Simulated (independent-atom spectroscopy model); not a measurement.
# X-ray reflectivity of CuO / Si

Simulated: specular X-ray reflectivity by Parratt recursion with Névot-Croce roughness and Henke factors; no beam divergence or background; θ is the grazing angle of incidence, not 2θ. Photon energy 8047.8 eV; layers from the top.

| layer | density (g/cm³) | thickness (nm) | roughness of its top (nm) |
| --- | --- | --- | --- |
| CuO | 5.72 | 52.1 | 0.95 |
| Si | 2.33 | substrate | 0.92 |

```
θ (°)  log₁₀ R
 0.07     0.00
 0.09     0.00
 0.11    -0.01
 0.13    -0.01
 0.15    -0.01
 0.17    -0.01
 0.19    -0.01
 0.21    -0.01
 0.23    -0.02
 0.25    -0.02
 0.27    -0.02
 0.29    -0.03
 0.31    -0.05
 0.33    -0.25
 0.35    -0.46
 0.37    -1.35
 0.39    -0.82
 0.41    -1.77
 0.43    -1.24
 0.45    -1.34
 0.47    -2.31
 0.49    -1.59
 0.51    -1.64
 0.53    -2.52
 0.55    -2.07
 0.57    -1.87
 0.59    -2.36
 0.61    -2.82
 0.63    -2.20
 0.65    -2.29
 0.67    -3.06
 0.69    -2.82
 0.71    -2.46
 0.73    -2.71
 0.75    -3.59
 0.77    -2.97
 0.79    -2.75
 0.81    -3.09
 0.83    -3.91
 0.85    -3.19
```

The reflectivity stays below one half from 0.35° on. Away from its ends the grid shows 8 minima deeper than 0.02 in log₁₀ R, and log₁₀ R is -3.2 at 0.85°.
